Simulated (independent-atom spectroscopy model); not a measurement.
## As₂O₃: calculated X-ray and electron spectroscopy data

Density 4.117 g/cm³ (from a DFT-relaxed cell); formula mass 198 g/mol; mass fractions As 75.7 %, O 24.3 %.

**X-ray fluorescence.** Calculated with the Sherman equation for a thick sample under monochromatic light: primary fluorescence only, ideal detector. Only a fixed set of main lines is modelled (Kα, Kβ; from Sc Lℓ, Lη, Lα, Lβ1-4,6,15, Lγ1-3; from Gd Mα and Mβ, which are rough), and Siegbahn partners within 80 eV are merged at their weighted mean. Lines under 1 keV or 0.3 % are left out.

Conditions: 30 keV photons, incidence 30°, take-off 60° from the surface.

```csv
energy (keV),assignment,relative intensity,depth (μm)
10.532,"As Kα1,2",100.0,44
11.724,"As Kβ1,3",17.2,51
11.864,As Kβ2,0.65,52
```

The depth is the 1/e sampling depth of each line in this geometry.

**X-ray optical constants.** Computed refractive index n = 1 − δ + iβ (Henke tables, independent atoms, no near-edge structure). The attenuation length counts photoabsorption alone, and no critical angle is given where β exceeds 0.3 δ.

```
hν (eV)          δ          β  attenuation length (μm)  critical angle (°)
  91.84  2.496e-02  2.321e-02                   0.0463                   –
    125  1.650e-02  1.519e-02                   0.0520                   –
    277  6.279e-03  3.308e-03                    0.108                   –
    424  3.016e-03  1.025e-03                    0.227                   –
  524.9  1.852e-03  5.383e-04                    0.349                3.49
 5414.7  2.645e-05  1.301e-06                     14.0               0.417
   7390  1.402e-05  4.039e-07                     33.1               0.303
 8047.8  1.177e-05  2.926e-07                     41.9               0.278
   8170  1.142e-05  2.764e-07                     43.7               0.274
12398.4  4.795e-06  4.117e-07                     19.3               0.177
```

The total electron density is 1.13 per Å³.

**Photoelectron survey.** Peak areas are calculated for a homogeneous solid (computed cross sections, dipole angular factors, TPP-2M paths, tabulated binding energies of the elements, no chemical shifts). The TPP-2M gap parameter is set to 0, which shortens the paths if the solid is an insulator. At this photon energy non-dipole terms are ignored and TPP-2M is extrapolated. Listed are full shells bound by more than 14 eV, with kinetic energy above 150 eV and area above 1 % of the strongest (a doublet is listed only if both partners pass the cuts on binding and kinetic energy, and then whole if its stronger partner passes 1 %); Auger lines and the 2s levels of N, O and F are left out, and shallow levels are bands in real solids.

Conditions: photon energy 2984.3 eV, 90° between source and analyser.

```
binding energy (eV)  assignment  relative intensity
               41.7       As 3d                 5.1
              141.2    As 3p3/2                17.7
              146.2    As 3p1/2                 9.4
              204.7       As 3s                14.3
              532.0        O 1s                22.2
             1323.6    As 2p3/2               100.0
             1359.1    As 2p1/2                51.9
             1527.0       As 2s                50.7
```

**Electron mean free paths.** Computed with TPP-2M (inelastic) and free-atom Dirac partial waves (elastic, transport); the effective attenuation length for overlayers is L = λ(1 − 0.738 ω) with albedo ω = λ/(λ + λ_tr). The TPP-2M gap parameter is set to 0, which shortens the paths if the solid is an insulator. Both formulas are extrapolated above 2 keV.

TPP-2M valence count per formula unit: 28; free-electron plasmon energy 22.0 eV.

```
energy (eV)  inelastic λ (nm)  elastic (nm)  transport (nm)  albedo  attenuation length (nm)
        100             0.517         0.451           0.990   0.343                    0.386
        200             0.694         0.615            1.55   0.308                    0.536
        500              1.24         0.987            3.69   0.251                     1.01
        787              1.72          1.29            6.38   0.212                     1.45
       1000              2.06          1.49            8.65   0.192                     1.77
       2000              3.54          2.33            22.6   0.135                     3.19
       6050              8.81          5.04             122   0.067                     8.37
       8000              11.2          6.18             190   0.055                     10.7
```
